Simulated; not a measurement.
CuCl:
```cif
data_ClCu
_chemical_formula_sum 'Cu1 Cl1'
_space_group_name_H-M_alt 'P 1'
_space_group_IT_number 1
_cell_length_a 3.78830
_cell_length_b 3.78830
_cell_length_c 3.78830
_cell_angle_alpha 60.000
_cell_angle_beta 60.000
_cell_angle_gamma 60.000
loop_
_space_group_symop_operation_xyz
  'x, y, z'
loop_
_atom_site_label
_atom_site_type_symbol
_atom_site_fract_x
_atom_site_fract_y
_atom_site_fract_z
_atom_site_occupancy
Cu1 Cu 0.00000 0.00000 0.00000 1
Cl1 Cl 0.75000 0.75000 0.75000 1
```

Relaxed with r²SCAN. Independent-particle spectrum: no excitons, no local fields, no scissors shift; 0.1 eV broadening; ε₁ of the summed bands alone.

Problem. Tabulate the dielectric function from DFT-r²SCAN with PAW potentials.

Solution. 

| E (eV) | ε₁ xx | ε₂ xx |
|---|---|---|
| 0.0 | 4.59 | 0.00 |
| 0.5 | 4.66 | 0.00 |
| 1.0 | 5.12 | 0.28 |
| 1.5 | 4.65 | 0.65 |
| 2.0 | 4.56 | 0.60 |
| 2.5 | 4.63 | 0.60 |
| 3.0 | 4.79 | 0.66 |
| 3.5 | 5.05 | 0.81 |
| 4.0 | 5.21 | 1.36 |
| 4.5 | 5.50 | 1.29 |
| 5.0 | 5.44 | 2.83 |
| 5.5 | 4.67 | 2.81 |
| 6.0 | 6.02 | 3.15 |
| 6.5 | 4.54 | 5.42 |
| 7.0 | 2.98 | 3.66 |
| 7.5 | 3.85 | 3.56 |
| 8.0 | 3.49 | 5.08 |
| 8.5 | 2.85 | 4.29 |
| 9.0 | 2.60 | 5.25 |
| 9.5 | 0.88 | 4.96 |
| 10.0 | 0.24 | 4.24 |
| 10.5 | 0.52 | 4.09 |
| 11.0 | 0.42 | 3.98 |
| 11.5 | 0.26 | 3.22 |
| 12.0 | -0.83 | 2.17 |

Problem. From ε at 1.9 eV (xx: 4.56 + 0.61i), find n, k, the normal reflectivity and the absorption coefficient.

Solution. n = 2.14, k = 0.143, R = 13 %, α = 2kE/ħc = 28000 cm⁻¹.

With all bands, ε∞ without local fields is 4.72. DFPT, with local fields, gives 4.50.

Space group F-43m (zinc blende). Symmetry was held in the r²SCAN relaxation; phonons on a q-mesh show no instability. The run is not spin-polarised.

Potentials: the later of the program's two PAW sets.
